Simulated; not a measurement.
## Computed properties of MoSe2

MoSe2:
```cif
data_Mo4Se8
_chemical_formula_sum 'Mo4 Se8'
_space_group_name_H-M_alt 'Fm-3m'
_space_group_IT_number 225
_space_group_name_Hall '-F 4 2 3'
_cell_length_a 6.11075
_cell_length_b 6.11075
_cell_length_c 6.11075
_cell_angle_alpha 90.000
_cell_angle_beta 90.000
_cell_angle_gamma 90.000
loop_
_atom_site_label
_atom_site_type_symbol
_atom_site_symmetry_multiplicity
_atom_site_Wyckoff_symbol
_atom_site_fract_x
_atom_site_fract_y
_atom_site_fract_z
_atom_site_occupancy
Mo1 Mo 4 a 0.00000 0.00000 0.00000 1
Se1 Se 8 c 0.25000 0.25000 0.25000 1
```
(The calculation used a cell of 3 atoms; values per cell refer to that cell.)

Space group Fm-3m (No. 225), fluorite or antifluorite type; conventional cell a = b = c = 6.1108 Å, α = β = γ = 90.00°.

Method: DFT-PBEsol with PAW potentials. Structure relaxed to zero pressure with the same functional. Other levels are named where they apply.

### Cell and energy

```json
{
 "volume_per_atom": "19.02 Å³",
 "density": "7.39 g/cm³",
 "Formation energy from the elements (no fitted shifts)": "-0.043 eV/atom"
}
```

### Electronic structure

```json
{
  "electronic_character": "metallic (no gap)",
  "Density of states at the Fermi level": "1.3 states/eV per atom (mean over ±0.08 eV)",
  "Gap with spin–orbit coupling": "none (metallic)"
}
```

### Mechanics

```json
{
 "Bulk modulus (Birch–Murnaghan fit)": "127 GPa",
 "Pressure derivative B′": "4.6",
 "Elastic constants (relaxed ions, GPa)": "C11 = 170, C12 = 107, C44 = 14.9",
 "mechanical_stability": "stable (all eigenvalues of C positive)",
 "hill_bulk_and_shear_moduli": "128 and 20.2 GPa",
 "Young's modulus": "57.6 GPa",
 "Poisson's ratio": "0.42",
 "debye_temperature_from_the_elastic_constants": "210 K"
}
```

### Phonons

```json
{
  "highest_zone_centre_frequency": "174 cm^-1",
  "zone_centre_stability": "no imaginary mode at Γ"
}
```

A made-up cell: these elements were put on the sites of a structure type; neither database checked (COD, Materials Project) lists it. It is not the phase usual at ambient conditions (space group No. 194). The PBEsol relaxation kept the symmetry of its start. The run is not spin-polarised. As this level gives no gap, shear constants depend on the k-mesh and smearing (Fermi–Dirac, 0.1 eV here). As this level gives no gap, phonon frequencies hold no LO–TO term and depend on the k-mesh and smearing (Fermi–Dirac, 0.1 eV here). On the denser mesh and wider smearing of the elastic run this cell carries a stress of 0.3 GPa. The references are the lowest solids computed at this level, not always the standard phases. Spin–orbit coupling is left out wherever it is not named.

Potentials: the earlier of the program's two PAW sets. The files were generated under PBE; for other functionals the program regenerates the frozen cores, and for LDA and PBEsol the local potential too.
